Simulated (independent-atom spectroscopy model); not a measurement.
# Angle-resolved photoemission from 0.96 nm InSb on Si

Model calculation of the angle-resolved photoelectron peak ratio of a uniform film on a substrate, with effective attenuation lengths from TPP-2M inelastic mean free paths (nominal band gaps) corrected for elastic scattering by the single-scattering albedo, Dirac-Hartree-Slater cross sections, magic-angle geometry in the dipole approximation. Angles are from the surface normal. Film InSb (5.11 g/cm³) on Si (2.33 g/cm³), photon energy 1253.6 eV, peaks Sb 3d5/2 (film) and Si 2s (substrate).

Attenuation lengths: 1.61 nm for the film peak in the film, 2.28 nm for the substrate peak in the film and 2.33 nm in the substrate.

The ratio is R = R∞·[1 − exp(−d/(L_f cos θ))]/exp(−d/(L_s cos θ)), with L_f and L_s the first two lengths and R∞ = 3.319 the ratio of the bulk signals, which holds the third.

| emission angle (°) | film/substrate ratio |
| --- | --- |
| 0 | 2.27 |
| 10 | 2.31 |
| 20 | 2.44 |
| 30 | 2.68 |
| 40 | 3.11 |
| 45 | 3.42 |
| 50 | 3.86 |
| 55 | 4.46 |
